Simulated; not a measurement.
**Is this MgCdSe2 stable against decomposition?**

Level of theory: DFT PBE, scalar-relativistic, plane waves, PAW. All cells share a 420 eV cutoff and Γ-centred k meshes spaced at most about 0.3 Å⁻¹ (2π included). No spin polarisation.

The zero of energy is the elements' standard structures at the same level; no fitted shifts are applied.

These are static total energies at zero pressure. The reference form of Se is held partly by dispersion forces, which this level lacks.

The competitors are the elements and 15 reference phases of this chemical system (from databases or known types, among them CdSe, CdSe2, Mg15Cd, Mg2Cd, Mg3Cd, Mg5Cd, Mg5Se, Mg7Cd), relaxed at the same level; other known phases may be missing.

The candidate was reached from: a relaxed cell, shaken at random and relaxed again.

```
Mg Cd Se
1.0
     3.73271   -2.15938    0.00000
     3.73271    2.15938    0.00000
    -2.46759    0.00000    7.02240
Mg Cd Se
1 1 2
Direct
  0.10323 0.10323 0.40272
  0.60545 0.60545 0.90856
  0.22676 0.22676 0.77261
  0.73244 0.73244 0.29010
```

Problem. Is it stable, and against what?

Solution. Not stable. Its formation energy is -0.940 eV/atom. The lowest competing mixture at this composition is this:

| phase | space group | source | share of atoms | ΔE_f (eV/atom) |
| --- | --- | --- | --- | --- |
| CdSe | F-43m (No. 216) | Materials Project | 0.5000 | -0.633 |
| MgSe | P6_3mc (No. 186) | Materials Project | 0.5000 | -1.261 |

The mixture lies at -0.947 eV/atom, and the candidate lies 7 meV/atom above it. The candidate matches no cell in the subsets of the Crystallography Open Database and the Materials Project at hand. Such a margin is small enough for a metastable phase. Whether it is a true minimum wasn't tested by phonons.
